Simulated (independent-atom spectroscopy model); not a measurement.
X-ray reflectivity of ZnSe / InP

Model calculation of the specular X-ray reflectivity by Parratt recursion with Névot-Croce roughness and Henke factors; no beam divergence or background; θ is the grazing angle of incidence, not 2θ. Photon energy 17479.3 eV; layers from the top.

| layer | density (g/cm³) | thickness (nm) | roughness of its top (nm) |
| --- | --- | --- | --- |
| ZnSe | 5.07 | 3.73 | 0.11 |
| InP | 4.81 | substrate | 0.68 |

| θ (°) | log₁₀ R |
| --- | --- |
| 0.1 | -0.04 |
| 0.15 | -0.77 |
| 0.2 | -1.55 |
| 0.25 | -2.00 |
| 0.3 | -2.34 |
| 0.35 | -2.64 |
| 0.4 | -2.91 |
| 0.45 | -3.16 |
| 0.5 | -3.38 |
| 0.55 | -3.57 |
| 0.6 | -3.74 |
| 0.65 | -3.87 |
| 0.7 | -3.99 |
| 0.75 | -4.10 |
| 0.8 | -4.21 |
| 0.85 | -4.32 |
| 0.9 | -4.43 |
| 0.95 | -4.53 |
| 1 | -4.64 |
| 1.05 | -4.73 |
| 1.1 | -4.82 |
| 1.15 | -4.90 |
| 1.2 | -4.98 |
| 1.25 | -5.06 |
| 1.3 | -5.13 |
| 1.35 | -5.20 |
| 1.4 | -5.27 |
| 1.45 | -5.34 |
| 1.5 | -5.41 |
| 1.55 | -5.47 |
| 1.6 | -5.54 |
| 1.65 | -5.60 |
| 1.7 | -5.66 |
| 1.75 | -5.72 |
| 1.8 | -5.78 |
| 1.85 | -5.83 |
| 1.9 | -5.89 |
| 1.95 | -5.94 |
| 2 | -6.00 |
| 2.05 | -6.05 |

The reflectivity stays below one half from 0.15° on. Away from its ends the grid shows no minima deeper than 0.02 in log₁₀ R, and log₁₀ R is -6.0 at 2.05°.
